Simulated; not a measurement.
**Property card for SiS$_{2}$**

SiS$_{2}$:
```
SiS2
1.0
   -2.82619     2.82619     4.35824
    2.82619    -2.82619     4.35824
    2.82619     2.82619    -4.35824
Si S
2 4
Direct
  0.75000   0.25000   0.50000
  0.00000   0.00000   0.00000
  0.08862   0.12500   0.46362
  0.87500   0.33862   0.96362
  0.66138   0.62500   0.53638
  0.37500   0.91138   0.03638
```

Space group I-42d (No. 122); conventional cell a = b = 5.652 Å, c = 8.716 Å, α = β = γ = 90.00°.

Method: PBE (plane waves, PAW). The cell and atoms are relaxed at this level. Other levels are named where they apply.

Cell and energy:

| Property | Value |
|---|---|
| Volume per atom | 23.21 Å³ |
| Density | 2.20 g/cm³ |
| Formation energy from the elements (no fitted shifts) | -0.63 eV/atom |

Electronic structure:

| Item | Value |
|---|---|
| Band gap | 3.26 eV (indirect) |
| Valence-band maximum | on the S0–Γ line, 2 % of the way from S0 (k = 0.344, -0.349, 0.349 in fractions of the reciprocal vectors) |
| Conduction-band minimum | on the M–S line, 73 % of the way from M (4 equivalent valleys) |
| Smallest direct gap on the standard path | 3.29 eV |
| Electron effective mass | 0.45, 0.64, 0.69 mₑ (principal values) |
| Hole effective mass | 1.1, 1.1, 1.7 mₑ (principal values) |

Mechanics:

| Item | Value |
|---|---|
| Bulk modulus (Birch–Murnaghan fit) | 23.6 GPa |
| Pressure derivative B′ | 4.2 |

The first step of the workflow began from a Materials Project structure, measured or hypothetical; the Crystallography Open Database files this formula in space group No. 122, but the cells were not matched. Whether it is the stable phase at ambient conditions was not checked. The cell was relaxed with PBE under the symmetry of its start; its stability against distortions is not shown here. The references are the lowest solids computed at this level, not always the standard phases.

Potentials: the later of the program's two PAW sets.
